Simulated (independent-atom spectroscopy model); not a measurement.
# Ion backscattering of La₃Tl₅

Material: La₃Tl₅, density 9.691 g/cm³ (from a DFT-relaxed cell). Simulated ion backscattering from a thin film (Rutherford cross sections with L'Ecuyer screening, mean atomic weights, no energy loss or resonances); ideal resolution, and atoms about as light as the ion give no peak.

Conditions: 2 MeV ⁴He ions, scattering angle 170°.

| energy (keV) | assignment | relative intensity | kinematic factor | cross section (b/sr) |
| --- | --- | --- | --- | --- |
| 1784 | La | 29.9 | 0.8919 | 4.22 |
| 1850 | Tl | 100.0 | 0.9252 | 8.48 |

**Question.** How do the shares of the listed intensity compare with the atomic fractions?

**Answer.** Tl: 77.0 % of the intensity, 62.5 % of the atoms; La: 23.0 % of the intensity, 37.5 % of the atoms. The Rutherford cross section grows roughly as Z².
